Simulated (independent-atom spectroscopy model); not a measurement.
Calculated thin-foil intensities (RBEB ionisation, xraylib yields and rates) for an ideal detector. Only a fixed set of main lines is modelled (Kα, Kβ; from Sc Lℓ, Lη, Lα, Lβ1-4,6,15, Lγ1-3; from Gd Mα and Mβ, which are rough), and Siegbahn partners within 80 eV are merged at their weighted mean. Lines under 0.5 % are left out. Conditions: 200 keV beam, spectrum up to 20 keV.

**Question.** Every element of the compound shows at least one peak. Which elements are present, and in what ratio?

```
energy (keV)  relative intensity
       0.525               100.0
       0.811                 4.5
       0.831                 1.1
       0.929                72.8
       0.949                18.7
       1.022                 3.7
       2.195                38.5
       2.281                20.5
       3.690                49.1
       3.954                 1.7
       4.013                 6.2
       4.331                0.56
       4.465                45.0
       4.827                20.0
       4.897                 7.9
       5.157                 7.1
       5.531                 3.2
       5.804                 1.8
       8.041                69.5
       8.722                 1.3
       8.905                 9.3
       9.899                 2.5
       9.989                22.3
      11.561                 1.1
      11.824                 8.7
      11.923                 4.7
      11.992                 1.3
      13.830                 1.7
```

In this model the signal per atom, relative to the largest, is 0.325 for the peak at 0.525, 0.631 for the peak at 0.929, 1.00 for the peak at 2.195, 0.638 for the peak at 3.690, 0.585 for the peak at 4.465.

**Answer.** Ba₂Ca₂Cu₃HgO₈. Assignments: 0.525 O Kα1,2, 0.811 Cu Lℓ, 0.831 Cu Lη, 0.929 Cu Lα1,2, 0.949 Cu Lβ1, 1.022 Cu Lβ3,4, 2.195 Hg Mα1,2, 2.281 Hg Mβ, 3.690 Ca Kα1,2, 3.954 Ba Lℓ, 4.013 Ca Kβ1,3, 4.331 Ba Lη, 4.465 Ba Lα1,2, 4.827 Ba Lβ1, 4.897 Ba Lβ3,4, 5.157 Ba Lβ2,15, 5.531 Ba Lγ1, 5.804 Ba Lγ2,3, 8.041 Cu Kα1,2, 8.722 Hg Lℓ, 8.905 Cu Kβ1,3, 9.899 Hg Lα2, 9.989 Hg Lα1, 11.561 Hg Lβ4, 11.824 Hg Lβ1, 11.923 Hg Lβ2,15, 11.992 Hg Lβ3, 13.830 Hg Lγ1. Intensity over signal per atom gives O 100.0/0.325 ≈ 310, Cu 72.8/0.631 ≈ 120, Hg 38.5/1.00 ≈ 38, Ca 49.1/0.638 ≈ 77, Ba 45.0/0.585 ≈ 77, in the ratio 8 : 3 : 1 : 2 : 2.
